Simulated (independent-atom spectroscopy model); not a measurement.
Calculated for a thin film: kinematic factor at the mean atomic weight, Rutherford cross section in the laboratory frame with L'Ecuyer screening, area = atoms × cross section. Energy loss, isotope splitting and nuclear resonances are left out, resolution is ideal, and atoms about as light as the ion give no peak. Conditions: 1 MeV ⁴He ions, scattering angle 150°.

Task: Every element of the compound shows at least one peak. Which elements are present, and in what ratio?

```
energy (keV)  relative intensity
          84                 1.3
         450                44.9
         765               100.0
```

In this model the signal per atom, relative to the largest, is 0.00659 for the peak at 84, 0.112 for the peak at 450, 1.00 for the peak at 765.

Result: Li₂FeF₄. Assignments: 84 Li, 450 F, 765 Fe. Intensity over signal per atom gives Li 1.3/0.00659 ≈ 200, F 44.9/0.112 ≈ 400, Fe 100.0/1.00 ≈ 100, in the ratio 2 : 4 : 1.
